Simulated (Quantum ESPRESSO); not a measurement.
**Quadrupole interaction in Na3BrCl2**

```
Na3BrCl2
1.0
    4.02916     0.00000     0.00000
   -2.01458     3.48935     0.00000
    0.00000     0.00000     9.87365
Na Br Cl
3 1 2
Direct
  0.00000   0.00000   0.50000
  0.33333   0.66667   0.17809
  0.66667   0.33333   0.82191
  0.00000   0.00000   0.00000
  0.33333   0.66667   0.66106
  0.66667   0.33333   0.33894
```
The geometry is a computed Materials Project entry, not a measured one. It is Na3BrCl2 in P-3m1; whether this form has been observed was not checked. Stability against distortions was not tested.

Computed: field gradients by the PAW reconstruction of the field gradient on a scalar-relativistic PBE ground state (a modified build of Quantum ESPRESSO, JTH datasets), 30 Ha, k-mesh 7×7×3 through Γ.

```json
[
 {"site": "Na1 (atom 1)", "site symmetry": "-3m", "Vzz (a.u.)": "under 0.02", "η_Q": "–", "∣C_Q∣ (MHz)": "under 0.49 (²³Na)"},
 {"site": "Na2 (atoms 2, 3)", "site symmetry": "3m", "Vzz (a.u.)": "under 0.02", "η_Q": "–", "∣C_Q∣ (MHz)": "under 0.49 (²³Na)"},
 {"site": "Br (atom 4)", "site symmetry": "-3m", "Vzz (a.u.)": "0.299", "η_Q": "0.00", "∣C_Q∣ (MHz)": "22.0 (⁷⁹Br)"},
 {"site": "Cl (atoms 5, 6)", "site symmetry": "3m", "Vzz (a.u.)": "-0.063", "η_Q": "0.00", "∣C_Q∣ (MHz)": "1.20 (³⁵Cl)"}
]
```

Quadrupole moments taken as inputs (sizes, barn, from the tables of PySCF and pymatgen): ²³Na 0.104, ⁷⁹Br 0.313, ³⁵Cl 0.0817.

Principal values are ordered |Vxx| ≤ |Vyy| ≤ |Vzz|, η = (Vxx − Vyy)/Vzz, and C_Q = eQVzz/h is given by its size. Cores are frozen. Against all-electron runs on small test molecules, this scheme's |Vzz| missed by −5 % on Br, −3 to −9 % on Cl.
